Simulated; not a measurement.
## Does relaxation matter for the field gradients of ZnS with Sb replacing Zn?

Start: a supercell of ZnS (space group P6_3mc) built from a COD entry, with all atoms left at the host's positions.

```cif
data_Zn15SbS16
_symmetry_space_group_name_H-M 'P3m1'
_symmetry_Int_Tables_number 156
_cell_length_a 7.6454
_cell_length_b 7.6454
_cell_length_c 12.5200
_cell_angle_alpha 90.000
_cell_angle_beta 90.000
_cell_angle_gamma 120.000
loop_
_atom_site_label
_atom_site_type_symbol
_atom_site_symmetry_multiplicity
_atom_site_Wyckoff_symbol
_atom_site_fract_x
_atom_site_fract_y
_atom_site_fract_z
Sb Sb 1 a 0.0000 0.0000 0.0000
Zn2 Zn 3 d 0.0000 0.5000 0.0000
Zn5 Zn 1 a 0.0000 0.0000 0.5000
Zn6 Zn 3 d 0.0000 0.5000 0.5000
Zn9 Zn 3 d 0.1667 0.3333 0.2500
Zn11 Zn 1 c 0.6667 0.3333 0.2500
Zn13 Zn 3 d 0.3333 0.1667 0.7500
Zn14 Zn 1 b 0.3333 0.6667 0.7500
S17 S 1 a 0.0000 0.0000 0.1875
S18 S 3 d 0.0000 0.5000 0.1875
S21 S 1 a 0.0000 0.0000 0.6875
S22 S 3 d 0.0000 0.5000 0.6875
S25 S 3 d 0.1667 0.3333 0.4375
S27 S 1 c 0.6667 0.3333 0.4375
S29 S 3 d 0.3333 0.1667 0.9375
S30 S 1 b 0.3333 0.6667 0.9375
```

One atom of each set is listed.

All values are calculated (DFT, PBE, plane waves and PAW, scalar-relativistic, 420 eV cutoff, Γ-centred 3×3×2 k-points, Fermi–Dirac smearing 0.01 eV, cell charge +1), not measured.

The largest force at the start is 3.7 eV/Å. Relaxing the ions at fixed cell moves them by 0.320 Å at most (atom 17, S) and 0.111 Å rms.

```tsv
site	moved (Å)	first shell before	first shell after	V_zz before (10²¹ V/m²)	η before
Sb	0.031	4 S at 2.34–2.35 Å	4 S at 2.59–2.64 Å	1.51	0.00
Zn2	0.070	4 S at 2.34–2.35 Å	4 S at 2.31–2.34 Å	1.37	0.76
Zn6	0.011	4 S at 2.34–2.35 Å	4 S at 2.32–2.33 Å	0.51	0.31
Zn9	0.111	4 S at 2.34–2.35 Å	4 S at 2.31–2.34 Å	1.66	0.53
Zn13	0.133	4 S at 2.34–2.35 Å	4 S at 2.31–2.37 Å	1.99	0.05
S17	0.320	3 Zn at 2.34 Å, 1 Sb at 2.35 Å	3 Zn at 2.34 Å, 1 Sb at 2.64 Å	2.24	0.00
S18	0.008	4 Zn at 2.34–2.35 Å	4 Zn at 2.31–2.35 Å	-0.88	0.31
S21	0.002	4 Zn at 2.34–2.35 Å	4 Zn at 2.32–2.36 Å	0.29	0.00
S22	0.037	4 Zn at 2.34–2.35 Å	4 Zn at 2.31–2.33 Å	-0.53	0.02
S25	0.048	4 Zn at 2.34–2.35 Å	4 Zn at 2.31–2.33 Å	1.26	0.17
S29	0.241	3 Zn at 2.34–2.35 Å, 1 Sb at 2.34 Å	3 Zn at 2.34–2.37 Å, 1 Sb at 2.59 Å	2.14	0.45
```

Question: What are V_zz and η after the relaxation?

Answer: 

```
site  V_zz after  η after  change of V_zz
  Sb       0.073     0.00           -1.44
 Zn2        2.72     0.33           +1.35
 Zn6        0.47     0.33           -0.04
 Zn9       -1.83     0.67               –
Zn13        2.87     0.26           +0.88
 S17        0.24     0.00           -2.00
 S18        1.26     0.14               –
 S21       -0.78     0.00           -1.07
 S22       -1.06     0.13               –
 S25        0.94     0.89               –
 S29        2.20     0.28           +0.06
```

The largest change of V_zz along a kept axis is on S17, from 2.24 to 0.24. In per cent, |V_zz| changes by -95 on Sb, -7 to +99 on Zn, -89 to +3 on S (all sites that start above 0.5, bar those whose gradient vanishes or changes sign or whose main axis turns by over 40°). Where |V_zz| stays above 0.1 and the axes keep their order, η moves most on Zn2, from 0.76 to 0.33. On Zn6 V_xx and V_yy change places (or their axes turn by over 50°), so the two values of η hide a larger change. V_zz changes sign on S21 (same axis). On Zn9, S25, S18, S22 the largest principal value lies along another axis in the second run, so the two V_zz can't be compared directly. The table leaves out 5 of the 16 sites, with |V_zz| up to 1.27; their tensors move by 1.00 at most along any direction. The statements above cover all sites. The host's own positions weren't relaxed first, so part of the change far from the defect can be the host's relaxation.

The defect repeats with the cell of 32 atoms, so it feels its images: sites between two images don't show the values beside a lone defect, and zeros or small values of η there can come from the images' arrangement. S and Zn carry a gradient in the pure host already, so the values there aren't the defect's effect alone. A uniform background compensates the cell's charge. With these PAW files V_zz is typically within 2 to 3 % of all-electron values, but misses above 10 % occur on Sb.
Before: Without spin–orbit coupling (the program notes it for Sb) the gradients can shift by some per cent, and by up to a factor of two, as the program warns. With a gap of 0.5 eV on this mesh, small gradients can still move by 0.1 × 10²¹ V/m² or more as the k-mesh gets denser. The neighbours have not yet relaxed around the defect (largest force 3.7 eV/Å), so the values at and beside it are those of a strained start, not of the defect in a real crystal.
After: The relaxation keeps the site symmetry 3m of the start, so the impurity can move only along its axis; a start off the site could end lower. Without spin–orbit coupling (the program notes it for Sb) the gradients can shift by some per cent, and by up to a factor of two, as the program warns.

Timing: of two timed runs behind this (inputs of 32 atoms), the shorter took 2.5 min of wall time and the longer 8 min, on one thread of Arm Neoverse V1. Launch command: `dft run input.yaml --threads 1 --pin off --max-ram 3072MiB --backend cpu --events-out ev --progress --plain --runs-dir out`. The machines were shared, so the times are rough. The program was a development build.
